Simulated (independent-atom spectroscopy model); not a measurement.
Peak areas are calculated for a homogeneous solid (computed cross sections, dipole angular factors, TPP-2M paths, tabulated binding energies of the elements, no chemical shifts). The TPP-2M gap parameter is set to 0, which shortens the paths if the solid is an insulator. At this photon energy non-dipole terms are ignored and TPP-2M is extrapolated. Listed are full shells bound by more than 14 eV, with kinetic energy above 150 eV and area above 1 % of the strongest (a doublet is listed only if both partners pass the cuts on binding and kinetic energy, and then whole if its stronger partner passes 1 %); Auger lines and the 2s levels of N, O and F are left out, and shallow levels are bands in real solids. Conditions: photon energy 9251.7 eV, 54.7° between source and analyser; density 6.62 g/cm³.

**Question.** Which composition gives this spectrum?

```csv
binding energy (eV),relative intensity
22.6,1.6
28.7,1.0
36.8,2.9
45.3,1.9
45.6,1.3
75.6,2.1
89.9,1.8
92.6,1.3
150.5,8.6
178.6,6.4
192.0,3.8
243.5,10.8
253.5,5.0
255.9,8.2
284.1,12.0
322.4,7.2
396.0,7.8
423.6,19.5
490.4,11.6
532.0,10.6
594.1,10.8
780.5,9.0
795.7,6.6
1063.0,28.8
1070.8,6.4
1137.0,16.7
1241.1,22.8
1276.9,17.0
1293.0,19.6
1611.0,49.1
1768.0,28.5
1809.0,46.8
1872.0,35.3
1968.0,27.0
2281.0,71.8
2575.0,40.4
2820.0,32.4
5247.0,100.0
5624.0,54.8
5989.0,43.0
7514.0,93.0
8252.0,36.3
8708.0,14.1
```

In this model the signal per atom, relative to the largest, is 0.930 for the peak at 7514.0, 0.718 for the peak at 2281.0, 1.00 for the peak at 5247.0, 0.0176 for the peak at 532.0, 0.0641 for the peak at 1070.8.

A. BaNaTbWO₆
B. Ba₂Na₂Tb₃W₃O₈
C. Ba₂Na₂Tb₂WO₆
D. Ba₂Na₂Tb₂WO₇

**Answer.** A. Assignments: 22.6 Tb 5p3/2, 28.7 Tb 5p1/2, 36.8 W 5p3/2, 45.3 W 5p1/2, 45.6 Tb 5s, 75.6 W 5s, 89.9 Ba 4d5/2, 92.6 Ba 4d3/2, 150.5 Tb 4d, 178.6 Ba 4p3/2, 192.0 Ba 4p1/2, 243.5 W 4d5/2, 253.5 Ba 4s, 255.9 W 4d3/2, 284.1 Tb 4p3/2, 322.4 Tb 4p1/2, 396.0 Tb 4s, 423.6 W 4p3/2, 490.4 W 4p1/2, 532.0 O 1s, 594.1 W 4s, 780.5 Ba 3d5/2, 795.7 Ba 3d3/2, 1063.0 Ba 3p3/2, 1070.8 Na 1s, 1137.0 Ba 3p1/2, 1241.1 Tb 3d5/2, 1276.9 Tb 3d3/2, 1293.0 Ba 3s, 1611.0 Tb 3p3/2, 1768.0 Tb 3p1/2, 1809.0 W 3d5/2, 1872.0 W 3d3/2, 1968.0 Tb 3s, 2281.0 W 3p3/2, 2575.0 W 3p1/2, 2820.0 W 3s, 5247.0 Ba 2p3/2, 5624.0 Ba 2p1/2, 5989.0 Ba 2s, 7514.0 Tb 2p3/2, 8252.0 Tb 2p1/2, 8708.0 Tb 2s. Intensity over signal per atom gives Tb 93.0/0.930 ≈ 100, W 71.8/0.718 ≈ 100, Ba 100.0/1.00 ≈ 100, O 10.6/0.0176 ≈ 600, Na 6.4/0.0641 ≈ 100, in the ratio 1 : 1 : 1 : 6 : 1.
